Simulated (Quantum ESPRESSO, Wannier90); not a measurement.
Wannierisation of GeS$_{2}$ (I-42d)

```
begin unit_cell_cart
ang
    5.6833800000    0.0000000000    0.0000000000
    0.0000000000    5.6833800000    0.0000000000
   -2.8416900000   -2.8416900000    4.4859300000
end unit_cell_cart
begin atoms_frac
Ge   0.0000000000  0.0000000000  0.0000000000
Ge   0.2500000000 -0.2500000000  0.5000000000
S   -0.3750000000 -0.3529300000 -0.2500000000
S   -0.1029300000  0.3750000000  0.2500000000
S    0.1250000000  0.1029300000 -0.2500000000
S    0.3529300000 -0.1250000000  0.2500000000
end atoms_frac
```

Structure: Materials Project mp-7582, symmetrised, not relaxed again. COD (Crystallography Open Database) has the formula in 5 space groups, this one among them (matched by group alone). Computed values, not measurements, from LDA: Quantum ESPRESSO (norm-conserving PseudoDojo potentials, cutoff 63 Ry, no spin polarisation, no spin-orbit coupling) on a Γ-centred 6×6×6 mesh, then Wannier90. Density: 8×8×8 mesh, cold smearing 0.01 Ry. Spin-orbit coupling, left out, would split the p-like bands by a few tenths of an eV.

A tight-binding model is made by disentanglement and projection with no localisation steps (num_iter = 0), so the 24 orbitals stay atom-like: hydrogen-like Ge: s;p; S: s;p, axes along x, y, z; frozen window up to 3.92 eV relative to the valence-band maximum. It follows pw.x to 1.6 meV rms for states up to 3.4 eV relative to the valence-band maximum. Matrix elements depend on this choice of orbitals and windows.

### Question
What are the on-site energies relative to the valence-band maximum, and how fast do the hoppings decay?

### Answer
| atom | orbitals | energy (eV) |
|---|---|---|
| Ge1 | s | -4.61 |
| Ge1 | pz | 1.98 |
| Ge1 | px py | 2.27 |
| Ge2 | s | -4.61 |
| Ge2 | pz | 1.98 |
| Ge2 | px py | 2.27 |
| S3 | s | -10.13 |
| S3 | pz | -0.55 |
| S3 | px | -0.57 |
| S3 | py | -0.72 |
| S4 | s | -10.13 |
| S4 | pz | -0.55 |
| S4 | px | -0.72 |
| S4 | py | -0.57 |
| S5 | s | -10.13 |
| S5 | pz | -0.55 |
| S5 | px | -0.57 |
| S5 | py | -0.72 |
| S6 | s | -10.13 |
| S6 | pz | -0.55 |
| S6 | px | -0.72 |
| S6 | py | -0.57 |

```
distance of the centres (Å)  largest modulus (eV)
---------------------------  --------------------
2–3                                           1.8
3–4                                          0.46
4–5                                          0.13
5–6                                          0.12
6–7                                         0.062
7–8                                         0.040
8–9                                         0.029
9–10                                       0.0092
10–11                                      0.0051
11–12                                      0.0041
12–13                                      0.0027
```
